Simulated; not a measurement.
A run. Input:

Input:
```yaml
crystal:
  lattice:
    - [0.0, 2.1338628676, 2.1338628676]
    - [2.1338628676, 0.0, 2.1338628676]
    - [2.1338628676, 2.1338628676, 0.0]
  atoms:
    - { symbol: Be, position: [0.75, 0.75, 0.75] }
    - { symbol: Be, position: [0.25, 0.25, 0.25] }
    - { symbol: C, position: [0.0, 0.0, 0.0] }
kpoints:
  mp_grid: { grid: [11, 11, 11] }
hamiltonian:
  xc: lda
  pseudopotentials: { paw: { folder: ./paw }, kind: paw }
scf:
  occupations: { method: fixed }
phonons:
  method: dfpt
  response_accuracy: low
  eigenvectors: true
  rigid_motions: translations
  dielectric: true
  raman: true
```

Output (shortened):

```
zone centre: on kpoints.mp_grid the ground state, and the responses unless they are solved on pairs of k-points, stand on 216 of the mesh's 1331 k-points, …
Pseudopotentials: kind: paw
Pseudopotential: Be, paw, valence charge 2
Pseudopotential: C, paw, valence charge 4
Functional definition: SPW92
Crystal: 3 atoms, lattice volume = 19.433 Å³
Basis set: ecut = 420 eV, 339 PW (Γ), exchange–correlation on 48×48×48 points (8 copies of the dense FFT grid, shifted against one another)
Bands: 8, of which v1, the nominal top of the filled ones, is band 4 counted from 1 (3 counted from 0)
Symmetry: 48 space group operations
k-points: 216 of 1331 (irreducible under 4 space group operations, time reversal used)
PAW frozen core: Be, regenerated for the run's functional, and the local potential with it
PAW frozen core: C, regenerated for the run's functional, and the local potential with it
Initial density: superposition of atomic densities (chi_scale 0.1, normalization cell, long waves kept (reshape's long-wave potential 0.00 eV rms))
Initial wavefunctions: pseudopotential atomic-orbital guess
Eigensolver: davidson
Functional: x = slater, c = lda
SCF iter   1: F=—  HF=-421.127006 eV  |F-HF|=—  |Δ(HF+E_count)|=         —  Δρ=9.77e-2  dr2=2.41e0  ethr=3.10e-3  ⟨swp⟩=4.8  Hψ=11502  notcnv=0  defer=134
all-band conjugate gradients solve this SCF's bands
preconditioner: auto → none
SCF iter   2: F=—  HF=-420.410503 eV  |F-HF|=—  |Δ(HF+E_count)|=   7.17e-1  Δρ=3.66e-2  dr2=1.86e-1  ethr=3.10e-3  ⟨swp⟩=2.0  Hψ=5044  notcnv=0  defer=96
SCF iter   3: F=—  HF=-420.365228 eV  |F-HF|=—  |Δ(HF+E_count)|=   4.53e-2  Δρ=1.29e-2  dr2=2.52e-2  ethr=2.32e-3  ⟨swp⟩=2.7  Hψ=2835  notcnv=0  defer=421
SCF iter   4: F=—  HF=-420.362061 eV  |F-HF|=—  |Δ(HF+E_count)|=   3.17e-3  Δρ=1.50e-3  dr2=3.76e-4  ethr=3.15e-4  ⟨swp⟩=2.0  Hψ=2042  notcnv=0  defer=415
SCF iter   5: F=—  HF=-420.362063 eV  |F-HF|=—  |Δ(HF+E_count)|=   2.26e-6  Δρ=1.30e-4  dr2=2.44e-6  ethr=4.70e-6  ⟨swp⟩=1.2  Hψ=1890  notcnv=0  defer=378
SCF iter   6: F=—  HF=-420.362064 eV  |F-HF|=—  |Δ(HF+E_count)|=   1.07e-6  Δρ=8.14e-6  dr2=6.85e-9  ethr=3.05e-8  ⟨swp⟩=2.0  Hψ=2396  notcnv=0  defer=5
SCF iter   7: F=—  HF=-420.362064 eV  |F-HF|=—  |Δ(HF+E_count)|=   4.85e-7  Δρ=6.87e-7  dr2=4.23e-11  ethr=1.25e-12  ⟨swp⟩=4.8  Hψ=8820  notcnv=0
SCF iter   8: F=-420.362064 eV  HF=-420.362064 eV  |F-HF|=0.00e0  |Δ(HF+E_count)|=  8.75e-12  Δρ=6.18e-8  dr2=2.23e-13  ethr=1.00e-12  ⟨swp⟩=3.4  Hψ=6807  notcnv=0
SCF 1 converged in 8 iterations: F = -420.362064 eV  dr2 = 2.23e-13
NSCF: frozen V_eff on 6 k-points
DFPT response loops at Γ: preconditioner auto → none (the input reference at scf.mixing.eps_inf says where Resta's filter doesn't serve); β = 0.50 …
── the response to a field inside a basis, on 12×12×12 k-points: an SCF that follows is theirs, and a resumed run solves both again ──
Crystal: 3 atoms, lattice volume = 19.433 Å³
Bands: 5, of which v1, the nominal top of the filled ones, is band 4 counted from 1 (3 counted from 0)
k-points: 182
Initial density: handed on by an earlier stage of this run
Initial wavefunctions: pseudopotential atomic-orbital guess (no wavefunctions were taken with the density)
Eigensolver: Dense (182 Hₖ)
SCF iter   1: F=—  HF=-420.363012 eV  |F-HF|=—  |Δ(HF+E_count)|=         —  Δρ=2.62e-4  dr2=1.78e-6  ethr=1.00e-1
all-band conjugate gradients don't solve this SCF's bands (scf.eigensolver.kind)
preconditioner: auto → none
SCF iter   2: F=—  HF=-420.363013 eV  |F-HF|=—  |Δ(HF+E_count)|=   9.28e-7  Δρ=1.31e-4  dr2=4.42e-7  ethr=2.22e-8
SCF iter   3: F=—  HF=-420.363013 eV  |F-HF|=—  |Δ(HF+E_count)|=   3.92e-7  Δρ=3.03e-5  dr2=1.04e-7  ethr=5.52e-9
SCF iter   4: F=—  HF=-420.363013 eV  |F-HF|=—  |Δ(HF+E_count)|=   2.10e-8  Δρ=1.75e-6  dr2=2.19e-10  ethr=1.30e-9
SCF iter   5: F=-420.363013 eV  HF=-420.363013 eV  |F-HF|=1.14e-13  |Δ(HF+E_count)|=  1.01e-11  Δρ=3.90e-8  dr2=1.24e-13  ethr=2.74e-12
SCF 1 converged in 5 iterations: F = -420.363013 eV  dr2 = 1.24e-13
DFPT response loops at Γ: mixed as the last ones told, above
DFPT response loops at Γ: mixed as the last ones told, above
SCF converged after 8 iterations
Free energy (F): -420.362064 eV
Harris-Foulkes:  -420.362064 eV  (|F-HF|=0.00e0)
Internal energy: -420.362064 eV  (E = F + TS)
E sigma→0 (E₀):  -420.362064 eV
Fermi energy:    9.864553 eV
--- Per-component energies (eV) ---
  E_band       = 26.534593
  E_kinetic    = 136.261828
  E_local      = -80.096357  (includes V_loc(G=0)·N_el)
  E_nonlocal   = 31.990013
  E_hartree    = 26.550545
  E_xc         = -89.686646
  E_vxc        = -102.588086  (∫ρ·V_xc dr)
  E_paw        = -201.868491  (= ΣΔE_a)
  E_vpaw       = -12.133906  (= ΣTr[D̂ρ^β])
  E_aug_tail   = 0.000013  (compensation charges beyond the density's cutoff)
  E_ewald      = -243.636375
  E_core_change = 0.123407  (= ΣΔE_core)
  E_smearing   =  0.000000  (= −TS)
  E_closure    = 0.000000  (closes the sum)
  Σ components = -420.362064   (vs F -420.362064, Δ=0.00e0)
  [band-id]    e_kinetic+e_local+e_nonlocal+2·e_hartree+e_vxc+e_vpaw+e_augmentation_tail = 26.534595   (vs E_band 26.534593, Δ=1.94e-6)
--- Band table (eV; the first three rows and the last of 216) ---
  k-point 0: bands = ["-5.3138", "9.8646", "9.8646", "9.8646", "13.9767", "13.9767", "13.9767", "17.1958"]
  k-point 1: bands = ["-5.1801", "8.7030", "9.5912", "9.5912", "14.3692", "14.3692", "14.7774", "17.4442"]
  k-point 2: bands = ["-4.7820", "6.5735", "9.0406", "9.0406", "15.0946", "15.0946", "15.8408", "18.1233"]
  k-point 215: bands = ["-2.4217", "2.7639", "4.6256", "7.2746", "14.8638", "18.5593", "19.3332", "19.5948"]
  band table: 8 of 8 bands, residual norms ≤ 1.0e-3 eV
--- Phonons (Γ-DFPT): 2 representative perturbations + reference, on 216 of 1331 k-points (Σ response iterations 5) ---
  k mesh reduced under 4 symmetry operations, with k and −k counted as one. Each operation leaves every solved perturbation unchanged …
  ASR residual: 1.170e-5 → 0.000e0 eV/Å²; symmetrization residual: 2.331e-6 eV/Å²
  ASR residual per site (eV/Å²): 1.17e-5 1.17e-5 1.90e-6
  Γ frequencies (cm⁻¹): 0.00 0.00 0.00 674.90 674.90 674.90 722.29 722.29 722.29
  ε∞ (high-frequency dielectric tensor):
        6.837425     0.000000     0.000000
        0.000000     6.837425     0.000000
        0.000000     0.000000     6.837425
  ε⁰ (static dielectric tensor: ions relaxed, cell fixed):
       13.965471     0.000000     0.000000
        0.000000    13.965471     0.000000
        0.000000     0.000000    13.965471
  ε⁰ − ε∞ (ionic part):
        7.128046     0.000000     0.000000
        0.000000     7.128046     0.000000
        0.000000     0.000000     7.128046
  softest optical mode at Γ: 674.90 cm⁻¹; the repairs (sum rule, projections) moved no ω² at Γ by more than (0.99 cm⁻¹)²
  Born effective charges Z* (e; rows j = field, columns β = displacement):
    site 0:
         1.52003    0.00000    0.00000
         0.00000    1.52003    0.00000
         0.00000    0.00000    1.52003
    site 1:
         1.52003    0.00000    0.00000
         0.00000    1.52003    0.00000
         0.00000    0.00000    1.52003
    site 2:
        -3.04006    0.00000    0.00000
         0.00000   -3.04006    0.00000
         0.00000    0.00000   -3.04006
  Z* charge neutrality: 3.618e-4 e pre-enforcement
  solved inside a basis spanned on kpoints, on 12×12×12 k-points transformed towards the longest dipole …
  Raman tensors (in the event stream and the table raman_tensors.tsv) …
  optical modes at Γ without the LO–TO term, one row a degenerate level:
      ω (cm⁻¹)  modes    IR ((D/Å)²/amu)  static Raman (Å⁴/amu)  depolarisation
        674.90      3            88.7448                 0.0000               —
        722.29      3             0.0000                 1.7784           0.750
  optical modes at Γ + LO–TO along q̂ = [1.0000, 0.0000, 0.0000]:
      ω (cm⁻¹)  modes    IR ((D/Å)²/amu)  static Raman (Å⁴/amu)  depolarisation
        674.90      2            59.1632                 0.0000               —
        722.29      3             0.0000                 1.7784           0.750
        964.54      1            29.5816                 0.0000               —
  optical modes at Γ + LO–TO along q̂ = [0.0000, 1.0000, 0.0000]:
      ω (cm⁻¹)  modes    IR ((D/Å)²/amu)  static Raman (Å⁴/amu)  depolarisation
        674.90      2            59.1632                 0.0000               —
        722.29      3             0.0000                 1.7784           0.750
        964.54      1            29.5816                 0.0000               —
  optical modes at Γ + LO–TO along q̂ = [0.0000, 0.0000, 1.0000]:
      ω (cm⁻¹)  modes    IR ((D/Å)²/amu)  static Raman (Å⁴/amu)  depolarisation
        674.90      2            59.1632                 0.0000               —
        722.29      3             0.0000                 1.7784           0.750
        964.54      1            29.5816                 0.0000               —
```

Cost: about 2.1 core-minutes (a rough figure) on shared cores.

Space group Fm-3m (fluorite or antifluorite type). The cell was relaxed with LDA under the symmetry of its start.

Potentials: the earlier of the program's two PAW sets. The files were generated under PBE; for other functionals the program regenerates the frozen cores, and for LDA and PBEsol the local potential too.

The program is a plane-wave DFT code.
